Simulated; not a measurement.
Sn:
```cif
data_Sn24
_chemical_formula_sum 'Sn24'
_space_group_name_H-M_alt 'R-3 :H'
_space_group_IT_number 148
_space_group_name_Hall '-R 3'
_cell_length_a 11.28852
_cell_length_b 11.28852
_cell_length_c 6.56356
_cell_angle_alpha 90.000
_cell_angle_beta 90.000
_cell_angle_gamma 120.000
loop_
_atom_site_label
_atom_site_type_symbol
_atom_site_symmetry_multiplicity
_atom_site_Wyckoff_symbol
_atom_site_fract_x
_atom_site_fract_y
_atom_site_fract_z
_atom_site_occupancy
Sn1 Sn 18 f 0.04644 0.26885 0.20551 1
Sn2 Sn 6 c 0.00000 0.00000 0.27885 1
```
(The calculation used a cell of 8 atoms; values per cell refer to that cell.)

Relaxed at zero pressure with the unnamed program at the PBEsol level (PAW).

Problem. The volume is raised by 3 % and shape and atoms relax at that volume. What pressure results, and how do the axes share the change?

Solution. -1.0 GPa; a 0.8 %, b 0.8 %, c 1.4 %; the energy rises by 3 meV/atom.

Problem. Give the new structure.

Solution. 
Space group R-3, hexagonal axes (No. 148); a = 11.3783 Å, b = 11.3783 Å, c = 6.6542 Å, α = 90.00°, β = 90.00°, γ = 120.00°

```tsv
atom	site	symmetry	x	y	z
Sn	18f	1	0.0436	0.2682	0.2147
Sn	6c	3.	0.0000	0.0000	0.2802
```

The phase is kept; no other phase was compared at this pressure.

The start of the workflow was typed in or built on a structure type; neither database checked (COD, Materials Project) lists it. It is not the phase usual at ambient conditions (space group No. 141). The PBEsol relaxation kept the symmetry of its start; whether a distortion lowers the energy is not shown. The volume moved by -18 % from the start of the relaxation. Axis ratios of metals converge slowly with the k-mesh, so a and c are less sure than the volume. Scalar-relativistic: spin–orbit coupling is off unless named, which matters more the heavier the elements.

Potentials: the earlier of the program's two PAW sets. The files were generated under PBE; for other functionals the program regenerates the frozen cores, and for LDA and PBEsol the local potential too.
